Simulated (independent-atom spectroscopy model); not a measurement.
## Electron-excited X-ray lines of LiYb₂Cl₅

Material: LiYb₂Cl₅, density 5.086 g/cm³ (from a DFT-relaxed cell). Simulated for a thin foil from relativistic binary-encounter-Bethe cross sections with tabulated yields, Coster-Kronig feeding and branching; no absorption or detector response. Only a fixed set of main lines is modelled (Kα, Kβ; from Sc Lℓ, Lη, Lα, Lβ1-4,6,15, Lγ1-3; from Gd Mα and Mβ, which are rough), and Siegbahn partners within 80 eV are merged at their weighted mean. Lines under 0.5 % are left out.

Input settings:

```yaml
task: "edx"
elements: ["Li", "Yb", "Cl"]
counts: [1, 2, 5]
density: 5.086   # g/cm^3
beam_energy: 200.0   # keV
range_end: 20   # keV
```

Conditions: 200 keV beam, spectrum up to 20 keV.

| energy (keV) | assignment | relative intensity |
| --- | --- | --- |
| 1.522 | Yb Mα1,2 | 69.7 |
| 1.570 | Yb Mβ | 18.0 |
| 2.622 | Cl Kα1,2 | 100.0 |
| 2.816 | Cl Kβ1,3 | 8.1 |
| 6.545 | Yb Lℓ | 1.9 |
| 7.411 | Yb Lα1,2 | 41.8 |
| 8.313 | Yb Lβ4 | 3.4 |
| 8.402 | Yb Lβ1 | 17.5 |
| 8.537 | Yb Lβ3 | 4.5 |
| 8.757 | Yb Lβ2,15 | 7.1 |
| 9.780 | Yb Lγ1 | 3.1 |
| 10.121 | Yb Lγ2,3 | 2.0 |

Task: How do the shares of the listed intensity compare with the atomic fractions?

Result: Yb: 61.0 % of the intensity, 25.0 % of the atoms; Cl: 39.0 % of the intensity, 62.5 % of the atoms. Ionisation cross sections and fluorescence yields differ from line to line. No peak is listed for Li (not excited, outside the range or under the cut).
